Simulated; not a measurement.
The relaxed structure here is a generated cell of Si: the first start was made by placing the elements on the sites of a structure type, and the end was not matched to a known phase here, so it may be hypothetical. Known forms of Si include space group No. 227.

The end point of a relaxation of Si. Space group Cmcm (No. 63). Calculation: PBEsol (plane waves to 420 eV, PAW, scalar-relativistic).

```cif
data_Si4
_chemical_formula_sum 'Si4'
_space_group_name_H-M_alt 'P 1'
_space_group_IT_number 1
_cell_length_a 4.57274
_cell_length_b 4.57274
_cell_length_c 5.09432
_cell_angle_alpha 90.000
_cell_angle_beta 90.000
_cell_angle_gamma 147.421
loop_
_space_group_symop_operation_xyz
  'x, y, z'
loop_
_atom_site_label
_atom_site_type_symbol
_atom_site_fract_x
_atom_site_fract_y
_atom_site_fract_z
_atom_site_occupancy
Si1 Si 0.50000 0.50000 0.50000 1
Si2 Si 0.50000 0.50000 0.00000 1
Si3 Si 0.76590 0.23410 0.25000 1
Si4 Si 0.23410 0.76590 0.75000 1
```

| Item | Value |
|---|---|
| Volume per atom | 14.34 Å³ |
| Band gap | zero (metallic) |
| Density of states at the Fermi level | about 0.47 states/eV/atom (0.05 eV Fermi–Dirac broadening, 19×19×9 k-mesh) |
| Shortest distances | Si–Si 2.55 Å |
| k-mesh | 19×19×9 |

Band energies at high-symmetry points (eV from the Fermi level; labels of this space group; no spin-orbit coupling), from −5 eV up to 0.8 eV:

| point | energies |
|---|---|
| Γ | -2.06 -1.82 -1.61 -1.60 |
| Y | – |
| C0 | -3.87 -3.03 -3.02 -2.69 -2.46 -2.06 -1.03 0.03 |
| Σ0 | -3.87 -3.03 -3.02 -2.69 -2.46 -2.06 -1.03 0.03 |
| Z | -2.22 -2.22 |
| A0 | 0.02 0.02 0.59 0.59 |
| E0 | 0.02 0.02 0.59 0.59 |
| T | -0.72 -0.72 -0.41 -0.41 |

No spin polarisation in the result.

The run could not lose the symmetry of its start, so the end can be a saddle point.

It was reached from a disturbed copy of a Fddd (No. 70) cell (AFLOW prototype A_oF8_70_a), against which it lies -0.03 eV/atom.
